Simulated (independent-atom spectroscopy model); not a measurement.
**Microprobe k-ratios of KLaGeSe₄**

Material: KLaGeSe₄, density 4.301 g/cm³ (from a DFT-relaxed cell). k-ratios are calculated against notional pure-element standards by Monte Carlo with 8000 tracks; absorption is included, secondary fluorescence is not, and H to Be give no line.

Input settings:

```yaml
task: "epma"
elements: ["K", "La", "Ge", "Se"]
counts: [1, 1, 1, 4]
density: 4.301   # g/cm^3
beam_energy: 15.0   # keV
take_off_angle: 40   # deg
```

Beam 15 keV at normal incidence, take-off angle 40°.

```csv
line,mass share (%),k-ratio,k / mass fraction,escaping fraction,mean depth (nm)
K Kα,6.9,0.0710,1.03,0.83,380
La Lα,24.5,0.222,0.91,0.92,340
Ge Lα,12.8,0.0907,0.71,0.49,430
Se Lα,55.8,0.376,0.67,0.50,430
```

Run: 0.78 s of CPU time on 1 thread of Intel(R) Xeon(R) Processor @ 2.60GHz (shared host), peak memory 0.87 GiB. The time includes the standards where they had not yet been cached.
